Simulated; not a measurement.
An input:

Input:
```yaml
crystal:
  lattice:
    - [5.2323, 0.0, 0.0]
    - [0.0, 5.2323, 0.0]
    - [0.0, 0.0, 5.2323]
  atoms:
    - { symbol: Al, position: [0.25, 0.0, 0.5] }
    - { symbol: Al, position: [0.5, 0.25, 0.0] }
    - { symbol: Al, position: [0.5, 0.75, 0.0] }
    - { symbol: Al, position: [0.75, 0.0, 0.5] }
    - { symbol: Al, position: [0.0, 0.5, 0.75] }
    - { symbol: Al, position: [0.0, 0.5, 0.25] }
    - { symbol: N, position: [0.25, 0.5, 0.0] }
    - { symbol: N, position: [0.0, 0.25, 0.5] }
    - { symbol: N, position: [0.0, 0.75, 0.5] }
    - { symbol: N, position: [0.75, 0.5, 0.0] }
    - { symbol: N, position: [0.5, 0.0, 0.75] }
    - { symbol: N, position: [0.5, 0.0, 0.25] }
kpoints:
  mp_grid: { grid: [5, 5, 5] }
basis: { xc_grid: 2 }
hamiltonian:
  xc: pbe
  pseudopotentials: { kind: paw }
scf:
  occupations: { method: gaussian, width: 0.05 }
relax:
  f_tol: 0.02
  max_steps: 150
  cell: {}
output: { eigenvalues: true }
```

Problem. How many symmetry operations and irreducible k-points will the run report?

Solution. 48 operations, 10 of 125 k-points.

Problem. With a cutoff of 420 eV, how many plane waves at Γ in the starting cell, before it relaxes?

Solution. 2801.

It took about 30 core-seconds (a rough figure) on shared server cores.

Space group Pm-3n. The start of the workflow was typed in or built on a structure type; neither database checked (COD, Materials Project) lists it. It is not the phase usual at ambient conditions (wurtzite, space group No. 186). The PBE relaxation kept the symmetry of its start; its stability against distortions is not shown here.

Potentials: the later of the program's two PAW sets.

The program is a plane-wave DFT code.
